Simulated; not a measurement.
# InP, first-principles data

InP:
```cif
data_InP
_chemical_formula_sum 'In1 P1'
_space_group_name_H-M_alt 'Pm-3m'
_space_group_IT_number 221
_space_group_name_Hall '-P 4 2 3'
_cell_length_a 3.42476
_cell_length_b 3.42476
_cell_length_c 3.42476
_cell_angle_alpha 90.000
_cell_angle_beta 90.000
_cell_angle_gamma 90.000
loop_
_atom_site_label
_atom_site_type_symbol
_atom_site_symmetry_multiplicity
_atom_site_Wyckoff_symbol
_atom_site_fract_x
_atom_site_fract_y
_atom_site_fract_z
_atom_site_occupancy
In1 In 1 a 0.00000 0.00000 0.00000 1
P1 P 1 b 0.50000 0.50000 0.50000 1
```

Space group Pm-3m (No. 221), CsCl type; conventional cell a = 3.4248 Å, b = 3.4248 Å, c = 3.4248 Å, α = 90.00°, β = 90.00°, γ = 90.00°.

Method: r²SCAN in a plane-wave PAW code. Geometry: relaxed at this level of theory. Other levels are named where they apply.

### Cell and energy

- Volume per atom = 20.08 Å³
- Density = 6.03 g/cm³
- Formation energy from the elements (no fitted shifts) = 0.38 eV/atom

### Electronic structure

* **Electronic character**: metallic (no gap)
* **Density of states at the Fermi level**: 0.56 states/eV per atom (mean over ±0.08 eV)
* **Gap with spin–orbit coupling**: none (metallic)

### Mechanics

- Bulk modulus (Birch–Murnaghan fit) = 70.5 GPa
- Pressure derivative B′ = 4.8
- Elastic constants (relaxed ions, GPa) = C11 = 77.9, C12 = 67.0, C44 = 3.3
- Mechanical stability = stable (all eigenvalues of C positive)
- Hill bulk and shear moduli = 70.6 and 4.0 GPa
- Young's modulus = 11.9 GPa
- Poisson's ratio = 0.47
- Debye temperature from the elastic constants = 102 K

### Charges

- Bader charges: In +0.79, P -0.79 e

The cell is a constructed one: a structure type filled with these elements; neither database checked (COD, Materials Project) lists it. It is not the phase usual at ambient conditions (space group No. 216). The cell was relaxed with r²SCAN under the symmetry of its start; whether a distortion lowers the energy is not shown. As this level gives no gap, shear constants depend on the k-mesh and smearing (Fermi–Dirac, 0.1 eV here). The references are the lowest solids computed at this level, not always the standard phases. Scalar-relativistic: spin–orbit coupling is off unless named, which matters more the heavier the elements.

Potentials: the earlier of the program's two PAW sets. The files were generated under PBE; for other functionals the program regenerates the frozen cores, and for LDA and PBEsol the local potential too.
